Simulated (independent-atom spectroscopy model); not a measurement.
## Microprobe k-ratios of K₃SO₄F

Material: K₃SO₄F, density 2.554 g/cm³ (from a DFT-relaxed cell). k-ratios are calculated against notional pure-element standards by Monte Carlo with 8000 tracks; absorption is included, secondary fluorescence is not, and H to Be give no line. Absorption of lines under 1 keV comes from tables that are poor there, so their k-ratios are uncertain by tens of per cent; lines near an edge of the matrix are ill-defined too.

Beam 10 keV at normal incidence, take-off angle 52.5°.

```
line  mass share (%)  k-ratio  k / mass fraction  escaping fraction  mean depth (nm)
K Kα            50.5    0.466               0.92               0.97              280
S Kα            13.8    0.133               0.96               0.96              310
O Kα            27.5    0.119               0.43               0.33              380
F Kα             8.2   0.0376               0.46               0.40              370
```

Run: 0.57 s of CPU time on 1 thread of Intel(R) Xeon(R) Processor @ 2.60GHz (shared host), peak memory 0.87 GiB. The time includes the standards where they had not yet been cached.
